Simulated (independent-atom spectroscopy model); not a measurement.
Simulated ion backscattering from a thin film (Rutherford cross sections with L'Ecuyer screening, mean atomic weights, no energy loss or resonances); ideal resolution, and atoms about as light as the ion give no peak. Conditions: 3 MeV ⁷Li ions, scattering angle 160°.

**Question.** Which composition gives this spectrum?

```tsv
energy (keV)	relative intensity
147	0.29
2302	100.0
2470	55.4
```

In this model the signal per atom, relative to the largest, is 0.00266 for the peak at 147, 0.601 for the peak at 2302, 1.00 for the peak at 2470.

A. CeB₄Rh₄
B. CeBRh₃
C. CeB₂Rh₃
D. Ce₂B₆Rh₉

**Answer.** C. Assignments: 147 B, 2302 Rh, 2470 Ce. Intensity over signal per atom gives B 0.29/0.00266 ≈ 110, Rh 100.0/0.601 ≈ 170, Ce 55.4/1.00 ≈ 55, in the ratio 2 : 3 : 1.
